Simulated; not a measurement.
Consider the following.

TiC2:
```cif
data_C2Ti
_chemical_formula_sum 'Ti1 C2'
_space_group_name_H-M_alt 'P 1'
_space_group_IT_number 1
_cell_length_a 2.59846
_cell_length_b 2.59846
_cell_length_c 4.12512
_cell_angle_alpha 90.000
_cell_angle_beta 90.000
_cell_angle_gamma 120.000
loop_
_space_group_symop_operation_xyz
  'x, y, z'
loop_
_atom_site_label
_atom_site_type_symbol
_atom_site_fract_x
_atom_site_fract_y
_atom_site_fract_z
_atom_site_occupancy
Ti1 Ti 0.00000 0.00000 0.00000 1
C1 C 0.33333 0.66667 0.55046 1
C2 C 0.66667 0.33333 0.44954 1
```

This is the PBEsol-relaxed structure.

All from the unnamed program at the PBEsol level (PAW), unless another level is named. Predict the electronic character.

metallic (no gap).

What about the density of states at the Fermi level?

0.41 states/eV per atom (mean over ±0.08 eV).

Next, the formation energy from the elements (no fitted shifts)?

0.34 eV/atom.

Space group P-3m1. The start of the workflow was typed in or built on a structure type; neither database checked (COD, Materials Project) lists it. Its standing as an ambient phase is unchecked. Symmetry was held in the PBEsol relaxation; its stability against distortions is not shown here. The run is not spin-polarised. Its formation energy is positive at this level, so the cell may be metastable or incomplete. The references are the lowest solids computed at this level, not always the standard phases.

Potentials: the earlier of the program's two PAW sets. The files were generated under PBE; for other functionals the program regenerates the frozen cores, and for LDA and PBEsol the local potential too.
